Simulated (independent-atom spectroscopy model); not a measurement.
**Microprobe k-ratios of NaTaGeO₅**

Material: NaTaGeO₅, density 5.764 g/cm³ (from a cell in the Crystallography Open Database). Simulated microprobe data: single-scattering Monte Carlo (8000 tracks, Dirac elastic cross sections, Joy-Luo stopping), k-ratios against notional pure-element standards, absorption on the way out, no fluorescence or Coster-Kronig feeding. H to Be give no line. Absorption of lines under 1 keV comes from tables that are poor there, so their k-ratios are uncertain by tens of per cent; lines near an edge of the matrix are ill-defined too.

Beam 15 keV at normal incidence, take-off angle 40°.

```tsv
line	mass share (%)	k-ratio	k / mass fraction	escaping fraction	mean depth (nm)
Na Kα	6.5	0.0436	0.68	0.49	320
Ta Lα	50.8	0.408	0.80	0.98	180
Ge Lα	20.4	0.149	0.73	0.54	320
O Kα	22.4	0.118	0.53	0.28	340
```

Run: 0.55 s of CPU time on 1 thread of Intel(R) Xeon(R) Processor @ 2.60GHz (shared host), peak memory 0.87 GiB. The time includes the standards where they had not yet been cached.
